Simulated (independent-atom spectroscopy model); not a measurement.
Simulated ion backscattering from a thin film (Rutherford cross sections with L'Ecuyer screening, mean atomic weights, no energy loss or resonances); ideal resolution, and atoms about as light as the ion give no peak. Conditions: 1.5 MeV ⁴He ions, scattering angle 150°.

**Question.** Which composition gives this spectrum?

```tsv
energy (keV)	relative intensity
1075	2.4
1389	100.0
```

In this model the signal per atom, relative to the largest, is 0.0729 for the peak at 1075, 1.00 for the peak at 1389.

A. ScPt₃
B. Sc₂Pt₃
C. ScPt
D. Sc₂Pt

**Answer.** A. Assignments: 1075 Sc, 1389 Pt. Intensity over signal per atom gives Sc 2.4/0.0729 ≈ 33, Pt 100.0/1.00 ≈ 100, in the ratio 1 : 3.
